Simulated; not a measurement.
Each is relaxed and computed with DFT-PBEsol with PAW potentials. Which is the only metal?
(A) Ge2Mo, MoSi2 or CaC2 type
(B) Ge3N4, Fd-3m (Ge on 16c, Ge on 8b, N on 32e)
(C) GeSe2, I-42d (Ge on 4a, Se on 8d)
(D) SiGe, wurtzite

A, Ge2Mo, MoSi2 or CaC2 type. Ge2Mo: metal; Ge3N4: gap 2.12 eV; SiGe: gap 0.35 eV (indirect); GeSe2: gap 1.34 eV (indirect). Ge3N4 in this spinel structure is a high-pressure phase, not the ambient one. Standing as an ambient phase not checked: Ge2Mo, MoSi2 or CaC2 type; SiGe, wurtzite; GeSe2, I-42d (Ge on 4a, Se on 8d). All cells were relaxed under the symmetry of their starts (and spin orders); stability against distortions was not tested throughout. Rows with no word on spin ran without spin polarisation. Spin–orbit coupling is left out wherever it is not named.

Potentials: the later of the program's two PAW sets.
